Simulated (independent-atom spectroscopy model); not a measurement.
## HoMgMo₂O₆: ion backscattering

Material: HoMgMo₂O₆, density 6.548 g/cm³ (from a DFT-relaxed cell). Simulated ion backscattering from a thin film (Rutherford cross sections with L'Ecuyer screening, mean atomic weights, no energy loss or resonances); ideal resolution, and atoms about as light as the ion give no peak.

Conditions: 0.2 MeV ¹H ions, scattering angle 170°.

```
energy (keV)  assignment  relative intensity  kinematic factor  cross section (b/sr)
       155.7           O                 9.1            0.7786                  2.08
       169.6          Mg                 3.4            0.8482                  4.69
       191.8          Mo                81.2            0.9592                  55.9
       195.2          Ho               100.0            0.9760                   138
```

Problem. How do the shares of the listed intensity compare with the atomic fractions?

Solution. Ho: 51.6 % of the intensity, 10.0 % of the atoms; Mo: 41.9 % of the intensity, 20.0 % of the atoms; O: 4.7 % of the intensity, 60.0 % of the atoms; Mg: 1.8 % of the intensity, 10.0 % of the atoms. The Rutherford cross section grows roughly as Z².
